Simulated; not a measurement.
ZrS:
```yaml
crystal:
  lattice:
    - [3.60111, 0.00000, 0.00000]
    - [0.00000, 3.60111, 0.00000]
    - [0.00000, 0.00000, 5.55642]
  atoms:
    - { symbol: Zr, position: [0.00000, 0.50000, 0.81393] }
    - { symbol: Zr, position: [0.50000, 0.00000, 0.18607] }
    - { symbol: S, position: [0.00000, 0.50000, 0.29606] }
    - { symbol: S, position: [0.50000, 0.00000, 0.70394] }
```

Relaxed with r²SCAN. Special points in fractions of this cell's reciprocal vectors: Γ (0.000, 0.000, 0.000); X (0.000, 0.500, 0.000); M (0.500, 0.500, 0.000); Z (0.000, 0.000, 0.500); R (0.000, 0.500, 0.500); A (0.500, 0.500, 0.500).

Q: List the band energies nearest the Fermi level at these points for r²SCAN (plane waves, PAW).

A: In eV from the Fermi level; about four levels below and three above (degenerate sets whole), none deeper than 8.9 eV; points with the same levels are listed once.

```json
[
 {"k": "Γ", "below": "-3.30 -0.94 -0.34 -0.34", "above": "0.06 0.89 1.49"},
 {"k": "X", "below": "-5.48 -5.48 -5.37 -5.37", "above": "0.16 0.16 0.61 0.61"},
 {"k": "M", "below": "-4.81 -4.81 -2.65 -2.65", "above": "1.56 1.56 3.18 3.18"},
 {"k": "Z", "below": "-3.32 -3.32 -3.00 -1.53", "above": "0.15 0.15 0.23"},
 {"k": "R", "below": "-5.41 -5.41 -0.03 -0.03", "above": "1.60 1.60 1.93 1.93"},
 {"k": "A", "below": "-4.91 -4.91 -1.95 -1.95", "above": "2.60 2.60 3.19 3.19"}
]
```

Space group P4/nmm. The workflow started from a Materials Project entry (that database holds measured and hypothetical structures alike); the Crystallography Open Database files this formula in space group No. 129, but the cells were not matched. Whether it is the stable phase at ambient conditions was not checked. The r²SCAN relaxation kept the symmetry of its start; whether a distortion lowers the energy is not shown. The run is not spin-polarised. Scalar-relativistic: spin–orbit coupling is off unless named, which matters more the heavier the elements.

Potentials: the earlier of the program's two PAW sets.
